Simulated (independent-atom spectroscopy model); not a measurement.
Cs₂MnV₂Br₂O₆: ion backscattering

Material: Cs₂MnV₂Br₂O₆, density 3.603 g/cm³ (from a DFT-relaxed cell). Calculated for a thin film: kinematic factor at the mean atomic weight, Rutherford cross section in the laboratory frame with L'Ecuyer screening, area = atoms × cross section. Energy loss, isotope splitting and nuclear resonances are left out, resolution is ideal, and atoms about as light as the ion give no peak.

Conditions: 2.3 MeV ⁴He ions, scattering angle 170°.

```
energy (keV)  assignment  relative intensity  kinematic factor  cross section (b/sr)
         834           O                 5.6            0.3625                0.0560
        1683           V                17.4            0.7316                 0.518
        1721          Mn                10.3            0.7485                 0.613
        1885          Br                40.5            0.8195                  1.21
        2041          Cs               100.0            0.8873                  2.98
```

Q: How do the shares of the listed intensity compare with the atomic fractions?

A: Cs: 57.5 % of the intensity, 15.4 % of the atoms; Br: 23.3 % of the intensity, 15.4 % of the atoms; V: 10.0 % of the intensity, 15.4 % of the atoms; Mn: 5.9 % of the intensity, 7.7 % of the atoms; O: 3.2 % of the intensity, 46.2 % of the atoms. The Rutherford cross section grows roughly as Z².
